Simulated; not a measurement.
## What DFT gives for Li$_{3}$Au

```yaml
crystal:
  lattice:
    - [0.00000, 3.12489, 3.12489]
    - [3.12489, 0.00000, 3.12489]
    - [3.12489, 3.12489, 0.00000]
  atoms:
    - { symbol: Au, position: [0.00000, 0.00000, 0.00000] }
    - { symbol: Li, position: [0.50000, 0.50000, 0.50000] }
    - { symbol: Li, position: [0.25000, 0.25000, 0.25000] }
    - { symbol: Li, position: [0.75000, 0.75000, 0.75000] }
```

Level: PBEsol, no spin polarisation; 420 eV; 9×9×9 Γ-centred mesh; fermi-dirac occupations (width 0.1 eV); the program, fixed geometry.

(1) What is the formation energy?

(2) Are the atoms at rest?

(3) Is there a gap?

(4) What do density and ELF say about some of the short contacts?

(5) Give the Bader charges.

Origin: a known structure type with other elements, at an estimated volume, so it need not be a known compound.

Answers

(1) -0.37 eV an atom against the elements' usual phases (free molecules for gases, crystals otherwise, with no correction for O₂ or N₂), so it is bound against them; other compounds may still compete. Relaxing would lower it.

(2) The forces vanish by the symmetry of the sites.

(3) It is a metal, with about 1.3 states/eV a cell as the mean within 0.25 eV of the Fermi level.

(4) Li–Li at 2.71 Å: least valence density 0.06 e/Å³ and ELF 0.07 there. Au–Li at 2.71 Å: least valence density 0.10 e/Å³ and ELF 0.05 there. These are pseudo-fields; inside the PAW spheres they differ from the all-electron ones.

(5) Bader charges in e: Li +0.83, Au -2.48. In the mean Li gives up most and Au takes most.

The run behind this (4 atoms in its input) needed 23 s of wall time on one thread (processor not recorded). The command was `dft run input.yaml --threads 1 --pin off --max-ram 2560MiB --backend cpu --events-out ev --progress --plain --runs-dir out`. The program was a development build.
